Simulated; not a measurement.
Phonons of PbS (rock salt) at Γ, L = (0.5, 0.0, 0.0), X = (0.5, 0.5, 0.0).

PbS (rock salt)

```xyz
2
Lattice="0.0000 3.0045 3.0045 3.0045 0.0000 3.0045 3.0045 3.0045 0.0000" Properties=species:S:1:pos:R:3 pbc="T T T"
Pb     0.0000     0.0000     0.0000
S      3.0045     3.0045     3.0045
```

Calculation: PBE (plane waves to 420 eV, PAW, scalar-relativistic). DFPT wavenumbers on a 10×10×10 k mesh, in cm⁻¹; i marks imaginary ones, q is in fractions of the reciprocal vectors of the cell shown, and the three acoustic modes at Γ are left out. The non-analytic (LO-TO) term is not included, so polar modes at Γ have their transverse values. PbS was relaxed with its symmetry unable to fall. Spin-orbit coupling is left out, though Pb is heavy. The relaxation of PbS began in Pnma and ended in this group.

```tsv
q	wavenumbers (cm⁻¹)
Γ	41 (×3)
L = (0.5, 0.0, 0.0)	48 (×2), 103, 183 (×2), 226
X = (0.5, 0.5, 0.0)	36 (×2), 46, 84 (×2), 105
```

The structure shows no imaginary mode at these points (lowest 36 cm⁻¹ at X = (0.5, 0.5, 0.0)); other wave vectors were not tested.

Highest mode: 226 cm⁻¹ at L = (0.5, 0.0, 0.0).
